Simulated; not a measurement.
Task: S in space group P2/c (No. 13; Pearson symbol mP32) is relaxed with plane-wave PAW r²SCAN+D4. What lattice parameters of the conventional cell result?

Result: a = 8.192 Å, b = 13.158 Å, c = 9.155 Å, β = 122.4°.

Task: Give the free coordinates with the occupied sites.

Result: In one choice of origin and axes:

```csv
atom,site,symmetry,x,y,z
S,4g,1,0.3510,0.6544,0.1785
S,4g,1,0.1867,0.4205,0.1631
S,4g,1,0.2549,0.5566,0.2917
S,4g,1,0.4149,0.3221,0.3007
S,4g,1,0.0808,0.2056,0.8829
S,4g,1,0.2466,0.0287,0.5279
S,4g,1,0.6890,0.1087,0.5356
S,4g,1,0.1489,0.1255,0.3213
```

Task: Is it a metal or does it have a gap at this level?

Result: A gap of 2.40 eV.

The first step of the workflow began from a Materials Project structure, measured or hypothetical; the Crystallography Open Database files this formula in space group No. 13, but the cells were not matched. It is not the phase usual at ambient conditions (space group No. 70). Symmetry was held in the r²SCAN+D4 relaxation; its stability against distortions is not shown here.

Potentials: the later of the program's two PAW sets.
